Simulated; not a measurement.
Given:

Bi2SO2:
```xyz
5
Lattice="3.9407 0.0000 0.0000 -1.9704 3.4128 0.0000 0.0000 0.0000 6.7617" Properties=species:S:1:pos:R:3 pbc="T T T"
Bi     1.9704     1.1376     5.2535
Bi     0.0000     2.2752     1.5082
S      0.0000     0.0000     3.3809
O      1.9704     1.1376     0.8245
O      0.0000     2.2752     5.9372
```

This is the PBEsol-relaxed structure.

Q: All from the unnamed program at the PBEsol level (PAW), unless another level is named. Predict the electronic dielectric constant ε∞ (DFPT).

A: 10.8 (xx = yy), 10.8 (zz).

Q: Next, the Born charges (a third of the trace)?

A: Bi +5.40, S -3.28, O -3.76 e.

Q: Next, the static dielectric constant ε0 (ions relaxed, cell fixed)?

A: 54.0 (xx = yy), 100.0 (zz).

Space group P-3m1. The start of the workflow was typed in or built on a structure type; neither database checked (COD, Materials Project) lists it. Its standing as an ambient phase is unchecked. The cell was relaxed with PBEsol under the symmetry of its start; its stability against distortions is not shown here. The volume moved by 33 % from the start of the relaxation. Spin–orbit coupling is left out wherever it is not named.

Potentials: the earlier of the program's two PAW sets. The files were generated under PBE; for other functionals the program regenerates the frozen cores, and for LDA and PBEsol the local potential too.
